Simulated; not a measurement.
Input, command and steps of a relaxation.

```yaml
crystal:
  lattice:
    - [5.2347630578, 0.0, 0.0]
    - [-2.6173815289, 4.5334377908, 0.0]
    - [0.0, 0.0, 4.7765915255]
  atoms:
    - { symbol: Mg, position: [0.6666666667, 0.3333333333, 0.5] }
    - { symbol: Mg, position: [0.3165364277, 0.0, 0.0] }
    - { symbol: Mg, position: [0.6834635723, 0.6834635723, 0.0] }
    - { symbol: Mg, position: [0.0, 0.3165364277, 0.0] }
    - { symbol: Mg, position: [0.3333333333, 0.6666666667, 0.5] }
    - { symbol: Cu, position: [0.0, 0.0, 0.5] }
basis:
  ecutwfc: 420
kpoints:
  mp_grid: { grid: [9, 9, 8] }
hamiltonian:
  xc: pbe
scf:
  occupations: { method: gaussian, width: 0.1 }
output:
  forces: true
  stress: true
  eigenvalues: true
relax:
  adjacent_minimum: "off"
  f_tol: 0.01
  max_steps: 30
  cell: { stress_tol: 0.1, fix: [volume] }
```

```bash
dft run input.yaml --threads 1 --pin off --max-ram 2560MiB --backend cpu --events-out ev --progress --plain --runs-dir out
```

Level of theory: DFT PBE, scalar-relativistic, plane waves, PAW.

The volume is held at 0.94 times that of the relaxed cell.

Of 3 frames 3 are shown, positions in Å and forces in eV/Å; the SCF threshold varies from step to step. Steps run on the plane waves of an earlier cell, with a Pulay correction in the pressure. The basis is chosen afresh for the last frame, the zero of the energies, and at times for earlier ones too; energy and pressure step there, also at an unchanged geometry.

```xyz
6
Lattice="5.2348 0.0000 0.0000 -2.6174 4.5334 0.0000 0.0000 0.0000 4.7766" Properties=species:S:1:pos:R:3:forces:R:3 pbc="T T T" step=1 free_energy_over_end_meV_per_atom=0.02 pressure_GPa=3.06
Mg    2.6174    1.5111    2.3883    0.0000    0.0000    0.0000
Mg    1.6570    0.0000    0.0000    0.0193    0.0000    0.0000
Mg    1.7889    3.0984    0.0000   -0.0096   -0.0167    0.0000
Mg   -0.8285    1.4350    0.0000   -0.0096    0.0167    0.0000
Mg    0.0000    3.0223    2.3883    0.0000    0.0000    0.0000
Cu    0.0000    0.0000    2.3883    0.0000    0.0000    0.0000
6
Lattice="5.2321 0.0000 0.0000 -2.6161 4.5311 0.0000 0.0000 0.0000 4.7814" Properties=species:S:1:pos:R:3:forces:R:3 pbc="T T T" step=2 free_energy_over_end_meV_per_atom=0.00 pressure_GPa=3.06
Mg    2.6161    1.5104    2.3907    0.0000    0.0000    0.0000
Mg    1.6602    0.0000    0.0000   -0.0073    0.0000    0.0000
Mg    1.7860    3.0934    0.0000    0.0036    0.0063    0.0000
Mg   -0.8301    1.4378    0.0000    0.0036   -0.0063    0.0000
Mg    0.0000    3.0208    2.3907    0.0000    0.0000    0.0000
Cu    0.0000    0.0000    2.3907    0.0000    0.0000    0.0000
6
Lattice="5.2321 0.0000 0.0000 -2.6161 4.5311 0.0000 0.0000 0.0000 4.7814" Properties=species:S:1:pos:R:3:forces:R:3 pbc="T T T" step=3 free_energy_over_end_meV_per_atom=0.00 pressure_GPa=3.06
Mg    2.6161    1.5104    2.3907    0.0000    0.0000    0.0000
Mg    1.6602    0.0000    0.0000   -0.0073    0.0000    0.0000
Mg    1.7860    3.0934    0.0000    0.0036    0.0063    0.0000
Mg   -0.8301    1.4378    0.0000    0.0036   -0.0063    0.0000
Mg    0.0000    3.0208    2.3907    0.0000    0.0000    0.0000
Cu    0.0000    0.0000    2.3907    0.0000    0.0000    0.0000
```

Time: 84 s on 1 thread of Arm Neoverse V1 (shared host), peak memory 0.47 GiB.